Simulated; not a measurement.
KMgF3:
```cif
data_F3KMg
_chemical_formula_sum 'K1 Mg1 F3'
_space_group_name_H-M_alt 'Pm-3m'
_space_group_IT_number 221
_space_group_name_Hall '-P 4 2 3'
_cell_length_a 3.98071
_cell_length_b 3.98071
_cell_length_c 3.98071
_cell_angle_alpha 90.000
_cell_angle_beta 90.000
_cell_angle_gamma 90.000
loop_
_atom_site_label
_atom_site_type_symbol
_atom_site_symmetry_multiplicity
_atom_site_Wyckoff_symbol
_atom_site_fract_x
_atom_site_fract_y
_atom_site_fract_z
_atom_site_occupancy
K1 K 1 b 0.50000 0.50000 0.50000 1
Mg1 Mg 1 a 0.00000 0.00000 0.00000 1
F1 F 3 d 0.00000 0.00000 0.50000 1
```

Relaxed with r²SCAN.

Q: Decompose the optical modes at the zone centre into irreducible representations, and say which are infrared and Raman allowed.

A: Point group m-3m: Γ_opt = 3T1u + T2u. Infrared: T1u. Raman: none.

Q: Assign frequencies (DFPT, r²SCAN in a plane-wave PAW code; without the LO–TO term).

A: T1u 159, T2u 195, T1u 294, T1u 475 cm⁻¹.

Symmetry was held in the r²SCAN relaxation; phonons on a q-mesh show no instability.

Potentials: the later of the program's two PAW sets.
